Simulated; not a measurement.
A starting guess for Al₃GaN₄:

```yaml
crystal:
  lattice:
    - [3.13125, 0.00000, 0.00000]
    - [-1.56562, 2.71174, 0.00000]
    - [0.00000, 0.00000, 10.06586]
  atoms:
    - { symbol: Ga, position: [0.33333, 0.66667, 0.00000] }
    - { symbol: N, position: [0.33333, 0.66667, 0.19751] }
    - { symbol: Al, position: [0.66667, 0.33333, 0.25989] }
    - { symbol: N, position: [0.66667, 0.33333, 0.44738] }
    - { symbol: Al, position: [0.33333, 0.66667, 0.50659] }
    - { symbol: N, position: [0.33333, 0.66667, 0.69409] }
    - { symbol: Al, position: [0.66667, 0.33333, 0.75330] }
    - { symbol: N, position: [0.66667, 0.33333, 0.94079] }
```

Question: What pressure and largest force component does plane-wave PAW PBEsol find here?

Answer: 0.4 GPa and 1.23 eV/Å.

Question: Cell and atoms are relaxed under the start's symmetry. What changes?

Answer: The volume grows by 0.1 % and the energy changes by -7 meV/atom; space group P3m1. Structure at the end of this first relaxation, on a coarse k-mesh:
```yaml
crystal:
  lattice:
    - [3.13011, 0.00000, 0.00000]
    - [-1.56505, 2.71075, 0.00000]
    - [0.00000, 0.00000, 10.08122]
  atoms:
    - { symbol: Ga, position: [0.33333, 0.66667, 0.00566] }
    - { symbol: N, position: [0.33333, 0.66667, 0.20052] }
    - { symbol: Al, position: [0.66667, 0.33333, 0.25789] }
    - { symbol: N, position: [0.66667, 0.33333, 0.44645] }
    - { symbol: Al, position: [0.33333, 0.66667, 0.50476] }
    - { symbol: N, position: [0.33333, 0.66667, 0.69321] }
    - { symbol: Al, position: [0.66667, 0.33333, 0.75126] }
    - { symbol: N, position: [0.66667, 0.33333, 0.93980] }
```

The start of the workflow was typed in or built on a structure type; neither database checked (COD, Materials Project) lists it. Whether it is the stable phase at ambient conditions was not checked. The PBEsol relaxation kept the symmetry of its start; its stability against distortions is not shown here.

Potentials: the earlier of the program's two PAW sets. The files were generated under PBE; for other functionals the program regenerates the frozen cores, and for LDA and PBEsol the local potential too.
